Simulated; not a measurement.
LiTiSe₂:
Space group P-3m1 (No. 164); a = 3.5541 Å, b = 3.5541 Å, c = 6.3353 Å, α = 90.00°, β = 90.00°, γ = 120.00°

```
atom  site  symmetry       x       y       z
----  ----  --------  ------  ------  ------
Se      2d       3m.  0.3333  0.6667  0.2459
Ti      1a      -3m.  0.0000  0.0000  0.0000
Li      1b      -3m.  0.0000  0.0000  0.5000
```

Relaxed with PBE+D3(BJ).

**Question.** Decompose the optical modes at the zone centre into irreducible representations, and say which are infrared and Raman allowed.

**Answer.** Point group -3m: Γ_opt = A1g + 2A2u + Eg + 2Eu. Infrared: A2u, Eu. Raman: A1g, Eg.

**Question.** Assign frequencies (DFPT, DFT-PBE+D3(BJ) with PAW potentials).

**Answer.** Eg 150, A1g 204, Eu 217, Eu 275, A2u 311, A2u 368 cm⁻¹.

The cell is a constructed one: a structure type filled with these elements; the Crystallography Open Database copy checked does not list it. Its standing as an ambient phase is unchecked. The PBE+D3(BJ) relaxation kept the symmetry of its start; of distortions, only those at the zone centre were tested. No spin polarisation was allowed. With an odd number of electrons in the cell and no spin polarisation, the count alone makes it a metal. As this level gives no gap, phonon frequencies hold no LO–TO term and depend on the k-mesh and smearing (Fermi–Dirac, 0.1 eV here).

Potentials: the later of the program's two PAW sets.
